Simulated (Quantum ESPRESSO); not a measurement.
Field gradients of K$_{3}$GaF$_{6}$ from PBE PAW (JTH datasets; density from pw.x of a modified build of Quantum ESPRESSO, gradients reconstructed from it by a script). The input of pw.x:

```
&CONTROL
  calculation = 'scf'
  prefix = 'x'
  pseudo_dir = './pseudo'
  outdir = './out'
  tprnfor = .true.
/
&SYSTEM
  ibrav = 0
  nat = 10
  ntyp = 3
  ecutwfc = 45
  ecutrho = 180
  occupations = 'fixed'
  nbnd = 45
/
&ELECTRONS
  conv_thr = 1e-11
/
ATOMIC_SPECIES
K 39.098 K.GGA_PBE-JTH.UPF
Ga 69.723 Ga.GGA_PBE-JTH.UPF
F 18.998 F.GGA_PBE-JTH.UPF
CELL_PARAMETERS angstrom
   -0.000000000000     4.392530400000     4.262059200000
    4.392530400000    -0.000000000000     4.262059200000
    4.392530400000     4.392530400000     0.000000000000
ATOMIC_POSITIONS crystal
K      0.250000000000     0.250000000000     0.250000000000
K      0.750000000000     0.750000000000     0.750000000000
K      0.500000000000     0.500000000000     0.500000000000
Ga     0.000000000000     0.000000000000     0.000000000000
F      0.781304660200     0.218695339800     0.218695339800
F      0.218695339800     0.781304660200     0.781304660200
F      0.218695339800     0.781304660200     0.218695339800
F      0.781304660200     0.218695339800     0.781304660200
F      0.220746602400     0.220746602400     0.779253397600
F      0.779253397600     0.779253397600     0.220746602400
K_POINTS automatic
5 5 5 0 0 0
```
The cell was made here from a computed Materials Project entry: strained by -2 % along the cube axis and by +1 % across it, atoms relaxed (PBE without dispersion, pw.x of Quantum ESPRESSO, symmetry kept). The parent is K3GaF6 in Fm-3m; whether this form has been observed was not checked. Stability against distortions was not tested.

Vzz is the sum of three terms, each taken along its main axis: the smooth valence density, the ions (nucleus and frozen core) with the augmentation charges of all other spheres, and the all-electron minus smooth density in the atom's own sphere. The split hangs on the datasets.  Cores are frozen. Against all-electron runs on small test molecules, this scheme's |Vzz| missed by +10 % on K, −8 % on Ga, −6 to +4 % (−29 % in KF) on F.

```tsv
site	smooth valence density	ions and other spheres	own sphere	Vzz (a.u.)
K2 (atom 3)	-0.041	0.031	?	?
Ga (atom 4)	-0.036	0.035	?	?
F1 (atoms 5, 6, 7, 8)	-0.175	0.316	?	?
F2 (atoms 9, 10)	-0.203	0.352	?	?
```

Some entries are withheld; supply them.


- K2 (atom 3), own sphere: -0.131
- K2 (atom 3), Vzz (a.u.): -0.140
- Ga (atom 4), own sphere: -0.201
- Ga (atom 4), Vzz (a.u.): -0.202
- F1 (atoms 5, 6, 7, 8), own sphere: 0.634
- F1 (atoms 5, 6, 7, 8), Vzz (a.u.): 0.775
- F2 (atoms 9, 10), own sphere: 0.650
- F2 (atoms 9, 10), Vzz (a.u.): 0.799
